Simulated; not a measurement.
LaN:
```xyz
2
Lattice="0.0000 2.6526 2.6526 2.6526 0.0000 2.6526 2.6526 2.6526 0.0000" Properties=species:S:1:pos:R:3 pbc="T T T"
La     0.0000     0.0000     0.0000
N      2.6526     2.6526     2.6526
```

Relaxed with r²SCAN. Special points in fractions of this cell's reciprocal vectors: Γ (0.000, 0.000, 0.000); X (0.500, 0.000, 0.500); U (0.625, 0.250, 0.625); K (0.375, 0.375, 0.750); L (0.500, 0.500, 0.500); W (0.500, 0.250, 0.750).

List the band energies nearest the valence-band maximum at these points for plane-wave PAW r²SCAN with spin–orbit coupling.

In eV from the valence-band maximum; about four levels below and three above (degenerate sets whole), none deeper than 8.9 eV; points with the same levels are listed once.

```csv
k,below,above
Γ,-0.54 -0.54 -0.54 -0.54,2.92 2.92 2.92 2.92
X,-0.19 -0.19 0.00 0.00,0.12 0.12 4.02 4.02
U,-1.17 -1.17 -0.37 -0.37,1.83 1.83 3.85 3.85
L,-2.25 -2.25 -2.23 -2.23,3.64 3.64 3.90 3.90
W,-0.69 -0.69 -0.39 -0.39,2.82 2.82 2.83 2.83
```

Space group Fm-3m (rock salt). The start of the workflow was typed in or built on a structure type; the Crystallography Open Database files this formula in space group No. 225, but the cells were not matched. Whether it is the stable phase at ambient conditions was not checked. Symmetry was held in the r²SCAN relaxation; its stability against distortions is not shown here.

Potentials: the later of the program's two PAW sets.
